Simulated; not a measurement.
Input:

BaS:
```cif
data_Ba4S4
_chemical_formula_sum 'Ba4 S4'
_space_group_name_H-M_alt 'Fm-3m'
_space_group_IT_number 225
_space_group_name_Hall '-F 4 2 3'
_cell_length_a 6.27118
_cell_length_b 6.27118
_cell_length_c 6.27118
_cell_angle_alpha 90.000
_cell_angle_beta 90.000
_cell_angle_gamma 90.000
loop_
_atom_site_label
_atom_site_type_symbol
_atom_site_symmetry_multiplicity
_atom_site_Wyckoff_symbol
_atom_site_fract_x
_atom_site_fract_y
_atom_site_fract_z
_atom_site_occupancy
Ba1 Ba 4 a 0.00000 0.00000 0.00000 1
S1 S 4 b 0.50000 0.50000 0.50000 1
```
(The calculation used a cell of 2 atoms; values per cell refer to that cell.)

This is the LDA-relaxed structure.

Task: All from LDA (plane waves, PAW), unless another level is named. Predict the Born charges (a third of the trace).

Result: Ba +2.63, S -2.63 e.

Task: What about the electronic dielectric constant ε∞ (DFPT)?

Result: 5.13.

Task: Next, the static dielectric constant ε0 (ions relaxed, cell fixed)?

Result: 14.4.

The cell was relaxed with LDA under the symmetry of its start; phonons on a q-mesh show no instability. Scalar-relativistic: spin–orbit coupling is off unless named, which matters more the heavier the elements.

Potentials: the later of the program's two PAW sets.
